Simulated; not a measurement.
Relaxed CoPdO₂ (usually written PdCoO₂; delafossite type, space group R-3m):

```xyz
4
Lattice="1.4074 0.8126 5.8774 -1.4074 0.8126 5.8774 0.0000 -1.6252 5.8774" Properties=species:S:1:pos:R:3 pbc="T T T"
Pd     0.0000     0.0000     0.0000
Co     0.0000     0.0000     8.8161
O      0.0000     0.0000     1.9853
O      0.0000     0.0000    15.6470
```

Scan: atom 2 (Co, nearest neighbour O at 1.884 Å; its periodic images, 2.81 Å or more away, move with it) is displaced along Cartesian z, direction (0.000, 0.000, 1.000) in Cartesian axes, by s. The other atoms stay.

Calculation: PBEsol (plane waves to 420 eV, PAW, scalar-relativistic). k mesh 13×13×13 (Γ-centred), Fermi-Dirac smearing 0.05 eV. The energy includes the smearing's −TS. With partly filled bands, energies and forces of such displacements shift with the k mesh and the smearing. CoPdO2 is run without spin polarisation and with no Hubbard U. CoPdO2 was placed on the delafossite prototype, the structure of the known metallic oxide PdCoO2. CoPdO2 was relaxed with its symmetry unable to fall. ΔE is measured from the undisplaced structure.

Successive frames, forces in eV/Å:

```csv
frame,ΔE (meV/cell),F on Pd1,F on Co2,F on O3,F on O4
s = 0.000 Å,0,"(0.000, 0.000, 0.000)","(0.000, 0.000, 0.000)","(0.000, 0.000, -0.006)","(0.000, 0.000, 0.006)"
s = 0.114 Å,177,"(0.000, 0.000, 0.267)","(0.000, 0.000, -3.105)","(0.000, 0.000, 1.244)","(0.000, 0.000, 1.594)"
s = 0.228 Å,701,"(0.000, 0.000, 0.583)","(0.000, 0.000, -5.995)","(0.000, 0.000, 2.121)","(0.000, 0.000, 3.291)"
```

Q: What are the energy and the forces in the next frame, s = 0.342 Å?

A: ΔE (meV/cell) = 1501.

```csv
atom,Fx,Fy,Fz
Pd1,0.000,0.000,1.045
Co2,0.000,0.000,-7.762
O3,0.000,0.000,2.386
O4,0.000,0.000,4.330
```

(A displaced cell: forces are minus the slopes of the energy, force constants its curvatures, and phonons follow from these.)
